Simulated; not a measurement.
Question: Name crystals whose computed values (the unnamed program at the r²SCAN level (PAW)) fall in these windows: highest Γ mode, no LO–TO term (cm⁻¹) 310 to 400; G_Hill (GPa) 67 to 94.

Answer: 

| crystal | highest Γ mode, no LO–TO term (cm⁻¹) | G_Hill (GPa) |
|---|---|---|
| ScAl3, Cu3Au type | 345 | 80.0 |
| TiAl, L1₀ | 314 | 77.0 |
| AlPd, P2_13 (Al on 4a, Pd on 4a) | 339 | 73.6 |
Others may fit too.

Standing as an ambient phase not checked: AlPd, P2_13 (Al on 4a, Pd on 4a). All cells were relaxed under the symmetry of their starts (and spin orders); stability against distortions was not tested throughout. Named crystals with no word on spin ran without spin polarisation. Scalar-relativistic: spin–orbit coupling is off unless named, which matters more the heavier the elements.

Potentials: the earlier of the program's two PAW sets. The files were generated under PBE; for other functionals the program regenerates the frozen cores, and for LDA and PBEsol the local potential too.
